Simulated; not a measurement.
Crystals of one structure type (rock salt) and one family of elements, relaxed and computed with PBEsol in a plane-wave PAW code.

```csv
crystal,V (Å³/atom),B₀ by P(V) fit (GPa)
MgSe,20.23,?
BaO,20.68,77.7
CaS,22.34,61.6
CaSe,25.26,52.0
MgTe,25.75,49.9
BaS,31.73,46.5
BaTe,41.81,32.1
```

**Question.** Fit a straight line to ln B₀ against ln V and predict the withheld value.

**Answer.** Least squares on the 6 shown rows: ln B₀ = -1.11 × ln V + (7.604), with a scatter of 7 %. For MgSe this gives 71.2. The run itself gave 64.7, below the line by somewhat more than the scatter.

Standing as an ambient phase not checked: MgTe, rock salt. All cells were relaxed under the symmetry of their starts (and spin orders); stability against distortions was not tested throughout. Spin–orbit coupling is left out wherever it is not named.

Potentials: the later of the program's two PAW sets.
